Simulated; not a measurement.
With the unnamed program at the PBEsol level (PAW), AlNi in the rock salt structure (Fm-3m) relaxes to a = 4.799 Å. Ni has 6 nearest neighbours from 2.40 Å (octahedral); Al has 6 nearest neighbours from 2.40 Å (octahedral). Its formation energy from the elements is 0.2 kJ/mol of atoms, with no fitted shifts.

Electronic character: metallic (no gap). The magnetic state found is non-magnetic (starting moments vanished).

The bulk modulus is 121 GPa. The relaxed-ion elastic constants in GPa are C11 = 254, C12 = 55.2, C44 = -29.3. The highest mode at Γ lies at 286 cm⁻¹.

The start of the workflow was typed in or built on a structure type; neither database checked (COD, Materials Project) lists it. It is not the phase usual at ambient conditions (space group No. 221). The PBEsol relaxation kept the symmetry of its start. At this level the phase is mechanically unstable. The workflow began spin-polarised and lost its moments. As this level gives no gap, shear constants depend on the k-mesh and smearing (Fermi–Dirac, 0.1 eV here). As this level gives no gap, phonon frequencies hold no LO–TO term and depend on the k-mesh and smearing (Fermi–Dirac, 0.1 eV here). The references are the lowest solids computed at this level, not always the standard phases.

Potentials: the earlier of the program's two PAW sets. The files were generated under PBE; for other functionals the program regenerates the frozen cores, and for LDA and PBEsol the local potential too.
